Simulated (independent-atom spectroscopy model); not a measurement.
Model calculation of the angle-resolved photoelectron peak ratio of a uniform film on a substrate, with effective attenuation lengths from TPP-2M inelastic mean free paths (nominal band gaps) corrected for elastic scattering by the single-scattering albedo, Dirac-Hartree-Slater cross sections, magic-angle geometry in the dipole approximation. Angles are from the surface normal. Film GaN (5.66 g/cm³) on GaAs (5.32 g/cm³), photon energy 5414.7 eV, peaks N 1s (film) and As 2p3/2 (substrate).

Attenuation lengths: 6.63 nm for the film peak in the film, 5.54 nm for the substrate peak in the film and 6.23 nm in the substrate.

Question: The model is R = R∞·[1 − exp(−d/(L_f cos θ))]/exp(−d/(L_s cos θ)), with L_f and L_s the lengths of the film and substrate peaks in the film, and R∞ = 0.1109 the ratio of the two bulk signals. How thick is the film?

```
emission angle (°)  film/substrate ratio
                 0                0.0142
                10                0.0144
                20                0.0152
                30                0.0166
                40                0.0190
                45                0.0207
                50                0.0231
                55                0.0263
```

Answer: d = 0.78 nm. At normal emission 1 − exp(−d/L_f) = 0.111 and exp(−d/L_s) = 0.869, which gives R ≈ 0.0142.
